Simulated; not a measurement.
# CmAs: levels along high-symmetry lines

```
CELL_PARAMETERS angstrom
0.00000 2.95050 2.95050
2.95050 0.00000 2.95050
2.95050 2.95050 0.00000
ATOMIC_POSITIONS crystal
Cm 0.50000 0.50000 0.50000
As 0.00000 0.00000 0.00000
```

Atom numbers follow the list: Cm1, As2.

The cell is COD entry 1008976, as deposited and not checked against the literature; nothing was relaxed.

Semilocal functionals without a Hubbard term describe localised f shells poorly; where the shell is localised, the real material differs.

Runs of this kind can end on a higher state of the open shell or of the magnetic order, so this needn't be the ground state of the method.

Spin–orbit coupling is left out, though it moves levels of the heavy atoms by tenths of an eV or more.

The calculation used DFT, PBE, all-electron LAPW, scalar-relativistic.

Numerical set-up: a Γ-centred 11×11×11 k mesh, Fermi–Dirac smearing of 0.05 eV, basis error target 1 meV/atom, spin-polarised from start moments Cm1 7 μB, ending with a cell moment of 6.97 μB.

Points in fractions of the reciprocal vectors of this cell: Γ (0, 0, 0), X (0.5, 0, 0.5), U (0.625, 0.25, 0.625), K (0.375, 0.375, 0.75), L (0.5, 0.5, 0.5), W (0.5, 0.25, 0.75). The path joins them by straight lines in the order Γ–X–U–K–Γ–L–W–X; legs that retrace an earlier one aren't tabulated. Energies are in eV from the Fermi level.

Task: Is there a gap?

Result: none: bands cross the Fermi level, a metal.

Task: List the levels between -20 and 2.5 eV at the symmetry points.

Result: 
Γ spin-up: -11.21, -3.26 (×3), -2.95, -2.73 (×3), 1.04 (×3), 1.07 (×3), 2.07 (×2)
Γ spin-down: -18.80 (×3), -11.15, -0.83 (×3), 0.74, 1.22 (×3), 1.97 (×3)
X spin-up: -10.26, -3.15 (×2), -2.89, -2.85, -2.83 (×2), -2.77, -2.32, -0.95, -0.05 (×2)
X spin-down: -19.16, -18.94 (×2), -10.28, -1.94, -1.03 (×2), -0.18, 0.95, 0.98, 1.04 (×2), 1.14, 1.94 (×2)
U spin-up: -9.95, -3.43, -3.08, -2.89, -2.88, -2.82, -2.81, -2.78, -2.44, -2.28, -1.22, 1.08
U spin-down: -19.10, -19.06, -18.90, -9.92, -2.68, -1.92, -1.53, 0.54, 0.93 (×2), 1.04, 1.05, 1.15, 1.40, 2.38
K spin-up: -9.95, -3.43, -3.08, -2.89, -2.88, -2.82, -2.81, -2.78, -2.44, -2.28, -1.22, 1.08
K spin-down: -19.10, -19.06, -18.90, -9.92, -2.68, -1.92, -1.53, 0.54, 0.93 (×2), 1.04, 1.05, 1.15, 1.40, 2.38
L spin-up: -9.47, -4.85, -2.91 (×2), -2.89, -2.80 (×2), -2.73, -2.72, -2.39 (×2)
L spin-down: -19.29, -18.82 (×2), -9.34, -4.48, -2.09 (×2), 0.72, 0.86 (×2), 1.08 (×2), 1.17, 1.23
W spin-up: -9.92, -3.45, -2.99 (×2), -2.85 (×2), -2.77 (×2), -2.11 (×2), -2.07
W spin-down: -19.05 (×2), -18.97, -9.89, -2.64, -1.83 (×2), 0.77 (×2), 1.00 (×2), 1.09, 1.14, 1.30

Time and hardware: the run behind this (2 atoms in its input) took 64 s of wall time on one thread (processor not recorded). The program was a development build.
